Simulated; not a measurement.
Ga in space group P2_1/m (No. 11; Ga on 2e) at seven volumes, the unnamed program at the r²SCAN level (PAW), shape and atoms relaxed at each. One row is withheld.

| V (Å³/atom) | P (GPa) |
|---|---|
| 16.530 | 7.34 |
| 17.075 | 4.42 |
| 17.619 | ? |
| 18.164 | 0.00 |
| 18.709 | -1.69 |
| 19.254 | -3.09 |
| 19.799 | -4.26 |

Question: Fit the shown pressures and predict the withheld one.

Answer: P = (3/2)B₀(x^(7/2) − x^(5/2))[1 + (3/4)(B′ − 4)(x − 1)] with x = (V₀/V)^(2/3). Least squares on the six rows gives V₀ = 18.162 Å³/atom, B₀ = 61.4 GPa, B′ = 5.06. At V = 17.619, x = 1.0204 and P = 2.01 GPa. The run itself gave 1.98 GPa.

The first step of the workflow began from a Materials Project structure, measured or hypothetical; the Crystallography Open Database files this formula in space group No. 63, but the cells were not matched. It is not the phase usual at ambient conditions (space group No. 64). The cell lies within 0.08 Å of space group Cmcm, so the lower symmetry may be a remainder of the relaxation. The r²SCAN relaxation kept the symmetry of its start; of distortions, only those at the zone centre were tested.

Potentials: the earlier of the program's two PAW sets. The files were generated under PBE; for other functionals the program regenerates the frozen cores, and for LDA and PBEsol the local potential too.
